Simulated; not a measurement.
# EuHg, relaxed from a CsCl-type start to space group P4/mmm (read at 0.02 Å)

The computed numbers are results of r²SCAN, scalar-relativistic (collinear spin) in a plane-wave PAW code at 500 eV, Γ-centred 10×10×5 mesh, 0.05 eV Gaussian smearing. The datasets are the program's generated set soft_2.

```yaml
crystal:
  lattice:
    - [3.81859, 0.00000, 0.00000]
    - [0.00000, 3.87864, 3.87864]
    - [0.00000, 0.00000, 7.75729]
  atoms:
    - { symbol: Eu, position: [0.00000, 0.00000, 0.00000] }
    - { symbol: Hg, position: [0.50000, 0.50000, 0.00000] }
    - { symbol: Eu, position: [0.00000, 0.00000, 0.50000] }
    - { symbol: Hg, position: [0.50000, 0.50000, 0.50000] }
```

The compound is reported in the structure type of the start; the magnetic order of the run lowers its symmetry slightly.

Magnetic state: antiferromagnetic, site spin moments Eu 6.94, -6.94 μB.

The run above is the reference. The same cell was run again with other input settings; several of them aren't fit for production, so the rows show the settings' effect and aren't properties of the material.

```tsv
keys changed	outcome	ΔE (meV/atom)	P (GPa)	gap on the mesh (eV)	cell moment (μB)	largest force component (eV/Å)	SCF iterations	rough core-seconds	new warnings
none (reference)	converged	0.0	0.0	metal	0.00	0.000	–	–	–
scf.occupations.method: "gaussian" → "methfessel_paxton"; scf.occupations.width: 0.05 → 0.15; scf.algorithm: "density_mixing"	converged	-0.5	0.0	metal	0.00	0.000	20	110	–
```

ΔE is the energy with the smearing extrapolated to zero. It is left out where the change alters the Hamiltonian or the spin treatment. The varied runs start from atomic densities (corrected by the program's trained start where that serves), with the default search for lower states unless a row changes it, while the reference went on from a saved state, so a magnet may end in another state whatever the setting.

Q: What happens with these changes: hamiltonian.xc: "r2scan" → "lda"?

A: outcome converged, P (GPa) -4.2, gap on the mesh (eV) metal, cell moment (μB) 0.00, largest force component (eV/Å) 0.000, SCF iterations 12, rough core-seconds 50.

Of the reference: Without a U the 4f levels of Eu lie too near the Fermi level, so their share of the states there, and what hangs on it, is overstated. No spin–orbit coupling, a notable omission for heavy elements. The run wasn't fully tested for a lower electronic state. Site moments are of spin, integrated over atomic spheres.

Hardware for the timed runs behind this: 2 threads of Arm Neoverse V2. The hosts were shared with other jobs. The program was a development build.
